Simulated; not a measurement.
**Si2BSb, first-principles data**

Si$_{2}$BSb:
```yaml
crystal:
  lattice:
    - [1.83595, 1.05999, 6.40106]
    - [-1.83595, 1.05999, 6.40106]
    - [0.00000, -2.11997, 6.40106]
  atoms:
    - { symbol: B, position: [0.98941, 0.98941, 0.98941] }
    - { symbol: Sb, position: [0.10998, 0.10998, 0.10998] }
    - { symbol: Si, position: [0.51379, 0.51379, 0.51379] }
    - { symbol: Si, position: [0.63685, 0.63685, 0.63685] }
```

Space group R3m (No. 160); conventional cell a = b = 3.6719 Å, c = 19.2032 Å, α = β = 90.00°, γ = 120.00°.

Method: the unnamed program at the PBEsol level (PAW). Structure relaxed to zero pressure with the same functional. Other levels are named where they apply.

### Cell and energy

- Volume per atom = 18.69 Å³
- Density = 4.19 g/cm³
- Formation energy from the elements (no fitted shifts) = 0.36 eV/atom

### Electronic structure

- Electronic character: metallic (no gap)
- Density of states at the Fermi level: 0.15 states/eV per atom (mean over ±0.08 eV)

### Mechanics

- Bulk modulus (Birch–Murnaghan fit): 80.6 GPa
- Pressure derivative B′: 1.9

### Phonons

- Highest zone-centre frequency = 71.3 meV
- Zone-centre stability = no imaginary mode at Γ

The start of the workflow was typed in or built on a structure type; neither database checked (COD, Materials Project) lists it. Whether it is the stable phase at ambient conditions was not checked. The PBEsol relaxation kept the symmetry of its start. The volume moved by 18 % from the start of the relaxation. Its formation energy is positive at this level, so the cell may be metastable or incomplete. As this level gives no gap, phonon frequencies hold no LO–TO term and depend on the k-mesh and smearing (Fermi–Dirac, 0.1 eV here). The references are the lowest solids computed at this level, not always the standard phases. Spin–orbit coupling is left out wherever it is not named.

Potentials: the earlier of the program's two PAW sets. The files were generated under PBE; for other functionals the program regenerates the frozen cores, and for LDA and PBEsol the local potential too.
